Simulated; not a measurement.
AlN (rock salt, space group No. 225) under volume change, DFT-r²SCAN with PAW potentials, scaled uniformly.

```json
[
 {"V (Å³/atom)": "7.488", "E − E(relaxed) (meV/atom)": "67.0", "P (GPa)": "31.30", "gap on the k-mesh (eV)": "5.84"},
 {"V (Å³/atom)": "7.735", "E − E(relaxed) (meV/atom)": "28.3", "P (GPa)": "19.28", "gap on the k-mesh (eV)": "5.90"},
 {"V (Å³/atom)": "7.981", "E − E(relaxed) (meV/atom)": "6.7", "P (GPa)": "8.94", "gap on the k-mesh (eV)": "5.84"},
 {"V (Å³/atom)": "8.228", "E − E(relaxed) (meV/atom)": "0.0", "P (GPa)": "0.01", "gap on the k-mesh (eV)": "5.52"},
 {"V (Å³/atom)": "8.475", "E − E(relaxed) (meV/atom)": "6.1", "P (GPa)": "-7.69", "gap on the k-mesh (eV)": "5.23"},
 {"V (Å³/atom)": "8.722", "E − E(relaxed) (meV/atom)": "23.2", "P (GPa)": "-14.34", "gap on the k-mesh (eV)": "4.94"},
 {"V (Å³/atom)": "8.969", "E − E(relaxed) (meV/atom)": "49.8", "P (GPa)": "-20.07", "gap on the k-mesh (eV)": "4.68"}
]
```

Task: What does a third-order Birch–Murnaghan fit give for V₀, B₀ and B′?

Result: V₀ = 8.23 Å³/atom, B₀ = 276 GPa, B′ = 3.9.

Space group Fm-3m (rock salt). This is a known high-pressure phase of the composition, computed here at zero pressure and temperature. Symmetry was held in the r²SCAN relaxation; phonons on a q-mesh show no instability.

Potentials: the later of the program's two PAW sets.
